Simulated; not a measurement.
# TaN as a host for Zn

Theory: DFT r2SCAN, scalar-relativistic, plane waves, PAW.

Plane waves to 500 eV, a k mesh through Γ of 12×12×6 on the computed 4-atom cell and Gaussian smearing (0.10 eV); no spin polarisation for the host; each changed cell takes a mesh and smearing chosen by its own gap and starts from the host's moments or customary ones, or runs without spin. Cells and atoms are relaxed to the nearest stationary point that keeps the symmetry of their start (forces under 0.02 to 0.04 eV/Å, stress under 0.1 to 0.2 GPa); energies are at zero smearing, without zero-point or thermal terms.

Relaxed host (gap on the mesh 0 eV):

```
CELL_PARAMETERS angstrom
3.13384 0.00000 0.00000
-1.56692 2.71398 0.00000
0.00000 0.00000 6.08922
ATOMIC_POSITIONS crystal
Ta 0.33333 0.66667 0.03137
Ta 0.66667 0.33333 0.53137
N 0.33333 0.66667 0.35363
N 0.66667 0.33333 0.85363
```

Cases: (1) 2 Zn in a 1×1×1 repeat of the cell, at (0.000 0.000 0.292), (0.000 0.000 0.792) in fractions of that repeat, 1.85 Å from the nearest atom of the relaxed host.

The table gives the energy per Zn taken from Zn metal (negative: uptake is favourable), the mean voltage, the swelling and the final surroundings.

| case | formula | energy per Zn (eV) | mean voltage (V) | ΔV (%) | principal strains (%) | nearest host atoms of the first Zn | gap (eV) |
| --- | --- | --- | --- | --- | --- | --- | --- |
| 1 | TaZnN | 0.80 | -0.40 | +44.5 | +60.3 -5.1 -5.1 | 3 (N) from 2.16 Å | 0 |

Each ion keeps what symmetry its start has, so a lower place off a symmetric site can be missed, above all for H.

Voltages count 2 electrons per Zn and hold for the ions inside the host, not for its break-up into other phases.

Relaxed structure of case 1:

```cif
data_structure
_symmetry_space_group_name_H-M 'P 1'
_symmetry_Int_Tables_number 1
_cell_length_a 2.9754
_cell_length_b 2.9754
_cell_length_c 9.7604
_cell_angle_alpha 90.000
_cell_angle_beta 90.000
_cell_angle_gamma 120.000
_cell_volume 74.83
loop_
_atom_site_label
_atom_site_type_symbol
_atom_site_fract_x
_atom_site_fract_y
_atom_site_fract_z
_atom_site_occupancy
Ta1 Ta 0.33333 0.66667 0.02635 1
Ta2 Ta 0.66667 0.33333 0.52635 1
N1 N 0.33333 0.66667 0.39255 1
N2 N 0.66667 0.33333 0.89255 1
Zn1 Zn 0.00000 0.00000 0.25777 1
Zn2 Zn 0.00000 0.00000 0.75777 1
```

Spin-orbit coupling is left out. In TaZnN a bond of the host changes by more than 0.6 Å or the volume by a third: the framework has rearranged or swollen or shrunk strongly, and the figure may no longer describe a topotactic step.

This form of TaN, the host, isn't the compound's usual structure.

Cost: 2 runs of about 2.5 core-minutes in all, on AMD EPYC 7B13 (Zen 3) (shared hosts).